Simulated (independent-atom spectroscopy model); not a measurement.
# Angle-resolved photoemission from 1.8 nm Nb₂O₅ on Al₂O₃

Calculated: angle-resolved photoelectron peak ratio of a uniform film on a substrate, with effective attenuation lengths from TPP-2M inelastic mean free paths (nominal band gaps) corrected for elastic scattering by the single-scattering albedo, Dirac-Hartree-Slater cross sections, magic-angle geometry in the dipole approximation. Angles are from the surface normal. Film Nb₂O₅ (4.45 g/cm³) on Al₂O₃ (3.95 g/cm³), photon energy 1486.7 eV, peaks Nb 3p3/2 (film) and Al 2s (substrate).

Attenuation lengths: 1.93 nm for the film peak in the film, 2.28 nm for the substrate peak in the film and 2.81 nm in the substrate.

The ratio is R = R∞·[1 − exp(−d/(L_f cos θ))]/exp(−d/(L_s cos θ)), with L_f and L_s the first two lengths and R∞ = 2.188 the ratio of the bulk signals, which holds the third.

```csv
emission angle (°),film/substrate ratio
0,2.93
10,2.99
20,3.20
30,3.60
40,4.33
45,4.91
50,5.74
55,6.98
```
